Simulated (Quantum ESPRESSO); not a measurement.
## Band energies of GaS

```
GaS
1.0
    1.80144     1.04006     7.68718
   -1.80144     1.04006     7.68718
    0.00000    -2.08012     7.68718
S Ga
2 2
Direct
  0.23337   0.23337   0.23337
  0.76663   0.76663   0.76663
  0.94700   0.94700   0.94700
  0.05300   0.05300   0.05300
```

PBEsol (pw.x of Quantum ESPRESSO, ONCV potentials, with spin-orbit coupling); path ΓLB1,BZΓX,QFP1Z,LP; energies in eV from the valence-band maximum.

```csv
k (1/Å),point,band 38,band 39,band 40,band 41,band 42,band 43,band 44,band 45
0.00,Γ,-1.52,2.05,2.05,2.86,2.86,4.36,4.36,4.50
0.34,,-1.11,2.68,2.68,3.39,3.39,3.84,3.84,4.90
0.68,,-1.19,1.98,1.98,2.52,2.52,3.07,3.07,5.27
1.02,L,-1.48,1.52,1.52,2.40,2.40,2.64,2.64,5.25
1.52,,-1.82,2.39,2.39,2.99,2.99,3.02,3.02,6.22
1.64,B1,-2.14,2.30,2.30,2.84,2.84,3.24,3.24,6.33
1.64,B,-2.14,2.30,2.30,2.84,2.84,3.24,3.24,6.33
1.74,,-2.21,2.32,2.32,2.84,2.84,3.41,3.41,6.09
2.05,,-1.22,3.03,3.03,3.08,3.08,3.60,3.60,5.31
2.35,,-0.36,2.85,2.85,3.34,3.34,4.39,4.39,4.52
2.76,Z,0.00,1.37,1.37,2.64,2.64,4.48,4.48,4.62
3.17,Γ,-1.52,2.05,2.05,2.86,2.86,4.36,4.36,4.50
3.46,,-1.16,2.78,2.78,3.46,3.46,3.99,3.99,4.67
3.76,,-1.01,2.77,2.77,2.96,2.96,4.15,4.15,5.00
4.16,,-1.59,2.40,2.40,2.90,2.90,3.27,3.27,5.53
4.35,X,-2.08,2.39,2.39,2.68,2.68,3.29,3.29,6.36
4.35,Q,-2.08,2.39,2.39,2.68,2.68,3.29,3.29,6.36
4.69,,-2.03,1.88,1.88,2.85,2.85,3.34,3.34,3.93
4.91,F,-1.96,1.51,1.51,2.33,2.33,2.55,2.55,4.87
4.91,P1,-1.91,1.70,1.70,2.11,2.11,2.68,2.68,4.95
5.27,,-1.02,2.15,2.15,2.63,2.63,3.54,3.54,5.06
5.53,,-0.27,2.47,2.47,3.26,3.26,4.01,4.01,4.94
5.79,,-0.01,1.53,1.53,2.77,2.77,4.44,4.44,4.62
5.88,Z,0.00,1.37,1.37,2.64,2.64,4.48,4.48,4.62
5.88,L,-1.48,1.52,1.52,2.40,2.40,2.64,2.64,5.25
6.16,P,-1.91,1.70,1.70,2.11,2.11,2.68,2.68,4.95
```

The PBEsol gap is direct, 1.37 eV at Z.

Geometry relaxed with PBE+D3(BJ).

This is not the ordinary phase of the substance; no match was found in the copy of COD used, and its stability was not checked.
